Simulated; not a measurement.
SrO (rock salt), relaxed and computed with several functionals (plane waves, PAW).

| functional | a (Å) | gap (eV) | B₀ by P(V) fit (GPa) |
|---|---|---|---|
| PBE | 5.195 | 3.33 | 84.6 |
| LDA | 5.065 | 3.12 | 104 |
| r²SCAN | 5.160 | 3.80 | 93.6 |
| HSE06 | 5.154 | 4.79 | 92.6 |

All cells were relaxed under the symmetry of their starts (and spin orders); stability against distortions was not tested throughout. Spin–orbit coupling is left out wherever it is not named.

Potentials: the earlier of the program's two PAW sets. The files were generated under PBE; for other functionals the program regenerates the frozen cores, and for LDA and PBEsol the local potential too.

The program is a plane-wave DFT code.
